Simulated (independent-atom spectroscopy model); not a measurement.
Calculated: specular X-ray reflectivity by Parratt recursion with Névot-Croce roughness and Henke factors; no beam divergence or background; θ is the grazing angle of incidence, not 2θ. Photon energy 17479.3 eV (λ = 0.7093 Å).

**Question.** A film of CaF₂ lies on Al₂O₃ (density 3.95 g/cm³, roughness 0.43 nm). What thickness, density and surface roughness give this curve?

```csv
θ (°),log₁₀ R
0.06,0.00
0.07,-0.01
0.08,-0.01
0.09,-0.01
0.1,-0.02
0.11,-0.03
0.12,-0.09
0.13,-0.16
0.14,-1.02
0.15,-1.32
0.16,-1.24
0.17,-2.50
0.18,-1.60
0.19,-1.82
0.2,-2.72
0.21,-1.98
0.22,-2.15
0.23,-3.05
0.24,-2.36
0.25,-2.38
0.26,-3.19
0.27,-2.79
0.28,-2.59
0.29,-3.12
0.3,-3.35
0.31,-2.84
0.32,-3.08
0.33,-3.94
0.34,-3.21
0.35,-3.14
0.36,-3.83
0.37,-3.75
0.38,-3.32
0.39,-3.62
0.4,-4.53
0.41,-3.65
0.42,-3.60
0.43,-4.35
0.44,-4.24
0.45,-3.76
```

**Answer.** The curve was made with thickness 55.7 nm, density 2.9 g/cm³ and roughness 0.85 nm. In a fit the fringe spacing fixes the thickness, the fringe contrast the density (the film is lighter than the substrate, whose critical angle can dominate), and the decay at high angle the roughness. Three successive clear minima on this grid, from 0.36° to 0.43°, give λ/(2Δsin θ) ≈ 58 nm without a refraction correction.
